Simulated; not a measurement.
AlPd:
```
AlPd
1.0
    3.07588     0.00000     0.00000
    0.00000     3.07588     0.00000
    0.00000     0.00000     3.07588
Pd Al
1 1
Direct
  0.00000   0.00000   0.00000
  0.50000   0.50000   0.50000
```

Relaxed with PBE. Special points in fractions of this cell's reciprocal vectors: Γ (0.000, 0.000, 0.000); X (0.000, 0.500, 0.000); M (0.500, 0.500, 0.000); R (0.500, 0.500, 0.500).

List the band energies nearest the Fermi level at these points for PBE with spin–orbit coupling (plane waves, PAW).

In eV from the Fermi level; about four levels below and three above (degenerate sets whole), none deeper than 8.9 eV; points with the same levels are listed once.

```tsv
k	below	above
Γ	-2.91 -2.91 -2.91 -2.91 -2.63 -2.63	4.20 4.20 4.47 4.47 4.47 4.47
X	-2.66 -2.66 -1.12 -1.12	6.63 6.63 9.01 9.01
M	-2.60 -2.60 -1.93 -1.93	2.01 2.01 2.45 2.45
R	-1.88 -1.88 -1.88 -1.88	1.07 1.07 2.01 2.01
```

Space group Pm-3m (CsCl type). The start of the workflow was typed in or built on a structure type; the Crystallography Open Database copy checked does not list it. Whether it is the stable phase at ambient conditions was not checked. The cell was relaxed with PBE under the symmetry of its start; its stability against distortions is not shown here. No spin polarisation was allowed.

Potentials: the later of the program's two PAW sets.
